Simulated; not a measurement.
Li8PbO6 in space group R-3 (No. 148; Li on 6c, Li on 18f, Pb on 3a, O on 18f) at seven volumes, plane-wave PAW LDA, shape and atoms relaxed at each. One row is withheld.

```csv
V (Å³/atom),P (GPa),gap on the k-mesh (eV)
7.989,11.03,3.27
8.252,6.74,3.11
8.515,3.09,2.94
8.779,-0.02,2.78
9.042,?,?
9.305,-4.93,2.47
9.569,-6.86,2.32
```

Question: Fit the shown pressures and predict the withheld one.

Answer: P = (3/2)B₀(x^(7/2) − x^(5/2))[1 + (3/4)(B′ − 4)(x − 1)] with x = (V₀/V)^(2/3). Least squares on the six rows gives V₀ = 8.777 Å³/atom, B₀ = 95.7 GPa, B′ = 4.32. At V = 9.042, x = 0.9804 and P = -2.67 GPa. The run itself gave -2.66 GPa.

Question: Do the same for the gap.

Answer: A parabola in y = ln(V/V₀) gives E_g = 2.78 + (-5.3)y + (-1)y² eV; at y = 0.0297 that is 2.62 eV. The run gave 2.62 eV.

The first step of the workflow began from a Materials Project structure, measured or hypothetical; the Crystallography Open Database files this formula in space group No. 148, but the cells were not matched. Its standing as an ambient phase is unchecked. Symmetry was held in the LDA relaxation; phonons on a q-mesh show no instability. Spin–orbit coupling is left out wherever it is not named.

Potentials: the later of the program's two PAW sets.
